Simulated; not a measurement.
# How far is this AlCu3 from the hull?

These are results of an electronic-structure code, DFT PBE, scalar-relativistic, plane waves, PAW, not measurements. All cells share a 420 eV cutoff and Γ-centred k meshes spaced at most about 0.3 Å⁻¹ (about 0.25 or finer for metals, 2π included). No spin polarisation.

Energies over the elements count from the elements' standard structures at the same level, with no fitted energy shifts.

All energies are static (0 K, no zero-point motion).

The competitors are the elements and 6 reference phases of this chemical system (from databases or known types: Al2Cu, Al3Cu, Al3Cu2, Al4Cu9, AlCu, AlCu3), relaxed at the same level; other known phases may be missing.

The candidate was reached from: random cell.

```cif
data_structure
_symmetry_space_group_name_H-M 'Im-3m'
_symmetry_Int_Tables_number 229
_cell_length_a 4.9095
_cell_length_b 4.9095
_cell_length_c 4.9095
_cell_angle_alpha 90.000
_cell_angle_beta 90.000
_cell_angle_gamma 90.000
_cell_volume 118.34
loop_
_atom_site_label
_atom_site_type_symbol
_atom_site_symmetry_multiplicity
_atom_site_Wyckoff_symbol
_atom_site_fract_x
_atom_site_fract_y
_atom_site_fract_z
_atom_site_occupancy
Al1 Al 2 a 0.00000 0.00000 0.00000 1
Cu1 Cu 6 b 0.50000 0.00000 0.00000 1
```

Question: Is it stable, and against what?

Answer: Not the lowest form: another structure of the same formula lies lower. Its formation energy is 0.343 eV/atom. The lowest competing phase at this composition is this:

```
phase    space group             source  share of atoms  ΔE_f (eV/atom)
AlCu3  Pmmn (No. 59)  Materials Project          1.0000          -0.192
```

The candidate lies 0.54 eV/atom above this phase (0.53 eV/atom from unrounded values). The candidate matches no cell in the subsets of the Crystallography Open Database and the Materials Project at hand. A phase this far over the hull is unlikely to be made.
